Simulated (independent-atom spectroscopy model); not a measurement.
## Angle-resolved photoemission from 1.4 nm TiO₂ on Si

Simulated: angle-resolved photoelectron peak ratio of a uniform film on a substrate, with effective attenuation lengths from TPP-2M inelastic mean free paths (nominal band gaps) corrected for elastic scattering by the single-scattering albedo, Dirac-Hartree-Slater cross sections, magic-angle geometry in the dipole approximation. Angles are from the surface normal. Film TiO₂ (3.77 g/cm³) on Si (2.33 g/cm³), photon energy 9251.7 eV, peaks Ti 1s (film) and Si 1s (substrate).

Attenuation lengths: 6.63 nm for the film peak in the film, 10.7 nm for the substrate peak in the film and 12.1 nm in the substrate.

The ratio is R = R∞·[1 − exp(−d/(L_f cos θ))]/exp(−d/(L_s cos θ)), with L_f and L_s the first two lengths and R∞ = 1.682 the ratio of the bulk signals, which holds the third.

```
emission angle (°)  film/substrate ratio
                 0                 0.365
                10                 0.371
                20                 0.389
                30                 0.423
                40                 0.481
                45                 0.522
                50                 0.577
                55                 0.651
```
